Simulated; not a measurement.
## NiAs-type RaTe

Level of theory: DFT, LDA, scalar-relativistic, no spin polarisation; plane waves to 600 eV with PAW datasets, 6×6×4 k-mesh, Gaussian smearing of 0.05 eV; PAW files: the program's generated set soft_2.

```cif
data_structure
_symmetry_space_group_name_H-M 'P6_3/mmc'
_symmetry_Int_Tables_number 194
_cell_length_a 4.8910
_cell_length_b 4.8910
_cell_length_c 8.5940
_cell_angle_alpha 90.000
_cell_angle_beta 90.000
_cell_angle_gamma 120.000
_cell_volume 178.04
loop_
_atom_site_label
_atom_site_type_symbol
_atom_site_symmetry_multiplicity
_atom_site_Wyckoff_symbol
_atom_site_fract_x
_atom_site_fract_y
_atom_site_fract_z
_atom_site_occupancy
Ra1 Ra 2 a 0.00000 0.00000 0.00000 1
Te1 Te 2 c 0.33333 0.66667 0.25000 1
```

This is a trial structure: the heavier alkaline earths' oxides and chalcogenides take the rock-salt structure.

The cell above was scaled in volume, and shape and atoms were relaxed at each volume within its symmetry. Energies are counted from the cell above.

The cell is relaxed to zero pressure at this level.

```json
{"V (Å³/atom)": "42.73", "ΔE (meV/atom)": "7.6", "P (GPa)": "1.41", "gap on the mesh (eV)": "1.68"}
{"V (Å³/atom)": "43.62", "ΔE (meV/atom)": "1.9", "P (GPa)": "0.68", "gap on the mesh (eV)": "1.72"}
{"V (Å³/atom)": "44.51", "ΔE (meV/atom)": "0.0", "P (GPa)": "0.01", "gap on the mesh (eV)": "1.75"}
{"V (Å³/atom)": "45.40", "ΔE (meV/atom)": "1.7", "P (GPa)": "-0.60", "gap on the mesh (eV)": "1.77"}
{"V (Å³/atom)": "46.29", "ΔE (meV/atom)": "6.5", "P (GPa)": "-1.14", "gap on the mesh (eV)": "1.80"}
```

Question: What do the points give for the equilibrium volume, the bulk modulus and its pressure derivative (third-order Birch–Murnaghan)?

Answer: V0 = 44.52 Å³/atom, B0 = 32 GPa, B0′ isn't fixed: the energies give 3.5, and a fit of the pressures differs by over 0.35.

B0·V0 = 31.5 GPa × 44.52 Å³ = 8.75 eV/atom sets the scale: near the minimum ΔE ≈ ½ B0 V0 x², with x = V/V0 − 1, and a pressure of 0.3 GPa squeezes the volume by about 1 %. At the ends of the curve: x = −4.0 % predicts 7.1 meV/atom and the run gives 7.6; x = +4.0 % predicts 6.9 meV/atom and the run gives 6.5. Compression costs more and expansion less than the parabola says, since the crystal stiffens as it shrinks; B0′ measures that.

Semilocal functionals underestimate band gaps, commonly by a third or more. Scalar-relativistic only: spin–orbit splittings of the heavy atoms' levels are missing.

Wall time of the runs with 4 atoms in the input, where recorded: LDA fixed-volume relaxation (4 runs), 20 to 27 s each; LDA single point, 55 s. They ran on 4 threads of Arm Neoverse N1. Launch command: `dft run input.yaml --threads 4 --pin off --max-ram 4096MiB --backend cpu --events-out ev --progress --plain --runs-dir out`. Each time covers all that its run computed. The hosts were shared, and the program was a development build.
